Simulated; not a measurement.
A starting guess for Sc:

```
CELL_PARAMETERS angstrom
      3.31000     0.00000     0.00000
     -1.65500     2.86654     0.00000
      0.00000     0.00000     5.27614
ATOMIC_POSITIONS crystal
  Sc 0.33333 0.66667 0.75000
  Sc 0.66667 0.33333 0.25000
```

Task: What pressure does r²SCAN in a plane-wave PAW code find here?

Result: -0.2 GPa.

Task: Cell and atoms are relaxed under the start's symmetry. What changes?

Result: The volume shrinks by 0.5 % and the energy changes by -2 meV/atom; space group P6_3/mmc. Structure at the end of this first relaxation, on a coarse k-mesh:
```
CELL_PARAMETERS angstrom
      3.32947     0.00000     0.00000
     -1.66473     2.88340     0.00000
      0.00000     0.00000     5.18929
ATOMIC_POSITIONS crystal
  Sc 0.33333 0.66667 0.75000
  Sc 0.66667 0.33333 0.25000
```

The cell was relaxed with r²SCAN under the symmetry of its start. No spin polarisation was allowed.

Potentials: the later of the program's two PAW sets.
